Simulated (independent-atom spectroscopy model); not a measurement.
# LaPd₃S₄: electron backscattering and penetration

Material: LaPd₃S₄, density 6.29 g/cm³ (from a DFT-relaxed cell). Monte Carlo simulation with 6000 electron tracks, free-atom Dirac elastic cross sections and the Joy-Luo stopping power; no straggling, secondaries or channelling.

Input settings:

```yaml
task: "sem"
elements: ["La", "Pd", "S"]
counts: [1, 3, 4]
density: 6.29   # g/cm^3
beam_energy: [15, 20, 50]   # keV
tilt: 45   # deg
```

Beam tilt 45° from the normal.

```
beam (keV)  backscatter coefficient  mean exit energy / beam energy  depth holding 99 % of tracks (nm)  median deposition depth (nm)  radius holding 90 % of exits (nm)
        15                     0.46                            0.76                                890                           240                                500
        20                     0.46                            0.77                               1400                           390                                810
        50                     0.48                            0.77                               6400                          1800                               3700
```

Run: 2.0 s of CPU time on 1 thread of Intel(R) Xeon(R) Processor @ 2.60GHz (shared host), peak memory 0.87 GiB.
